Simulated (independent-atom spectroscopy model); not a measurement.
**X-ray reflectivity of Ir / Rh / Ru / Si / SrTiO₃**

Calculated: specular X-ray reflectivity by Parratt recursion with Névot-Croce roughness and Henke factors; no beam divergence or background; θ is the grazing angle of incidence, not 2θ. Photon energy 8047.8 eV; layers from the top.

```
 layer  density (g/cm³)  thickness (nm)  roughness of its top (nm)
    Ir            21.67            7.81                       0.43
    Rh            10.57            4.74                       0.55
    Ru            10.55            2.32                       0.58
    Si             2.25            18.5                        0.7
SrTiO₃             5.12       substrate                       0.68
```

(θ (°), log₁₀ R): (0.080, -0.01), (0.110, -0.02), (0.140, -0.02), (0.170, -0.03), (0.200, -0.03), (0.230, -0.04), (0.260, -0.04), (0.290, -0.05), (0.320, -0.06), (0.350, -0.06), (0.380, -0.07), (0.410, -0.09), (0.440, -0.10), (0.470, -0.13), (0.500, -0.16), (0.530, -0.22), (0.560, -0.30), (0.590, -0.41), (0.620, -0.50), (0.650, -0.58), (0.680, -0.72), (0.710, -0.96), (0.740, -1.28), (0.770, -1.65), (0.800, -2.17), (0.830, -2.13), (0.860, -1.76), (0.890, -1.66), (0.920, -1.72), (0.950, -1.80), (0.980, -1.85), (1.010, -1.93), (1.040, -2.07), (1.070, -2.15), (1.100, -2.12), (1.130, -2.13), (1.160, -2.27), (1.190, -2.49), (1.220, -2.71), (1.250, -2.94), (1.280, -3.30), (1.310, -3.40), (1.340, -3.01), (1.370, -2.79), (1.400, -2.74), (1.430, -2.76), (1.460, -2.77), (1.490, -2.80), (1.520, -2.90), (1.550, -3.07)

The reflectivity stays below one half from 0.59° on. Away from its ends the grid shows 3 minima deeper than 0.02 in log₁₀ R, and log₁₀ R is -3.1 at 1.55°.
